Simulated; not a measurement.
Here is the system:

FeSi:
```cif
data_FeSi
_chemical_formula_sum 'Fe1 Si1'
_space_group_name_H-M_alt 'P 1'
_space_group_IT_number 1
_cell_length_a 2.75906
_cell_length_b 2.75906
_cell_length_c 2.75906
_cell_angle_alpha 90.000
_cell_angle_beta 90.000
_cell_angle_gamma 90.000
loop_
_space_group_symop_operation_xyz
  'x, y, z'
loop_
_atom_site_label
_atom_site_type_symbol
_atom_site_fract_x
_atom_site_fract_y
_atom_site_fract_z
_atom_site_occupancy
Fe1 Fe 0.00000 0.00000 0.00000 1
Si1 Si 0.50000 0.50000 0.50000 1
```

This is the PBE-relaxed structure.

**Question.** All from plane-wave PAW PBE, unless another level is named. Give the electronic character.

**Answer.** metallic (no gap).

**Question.** Next, the density of states at the Fermi level?

**Answer.** 0.16 states/eV per atom (mean over ±0.08 eV).

**Question.** Next, the formation energy from the elements (no fitted shifts)?

**Answer.** -0.48 eV/atom.

Space group Pm-3m (CsCl type). The cell is a constructed one: a structure type filled with these elements; neither database checked (COD, Materials Project) lists it. COD files the formula under space group No. 198, so this cell is another polymorph or a model. Its standing as an ambient phase is unchecked. The PBE relaxation kept the symmetry of its start; its stability against distortions is not shown here. The workflow began spin-polarised and lost its moments. The cell computed holds one magnetic atom, so no antiferromagnetic order was within reach. The references are the lowest solids computed at this level, not always the standard phases.

Potentials: the later of the program's two PAW sets.
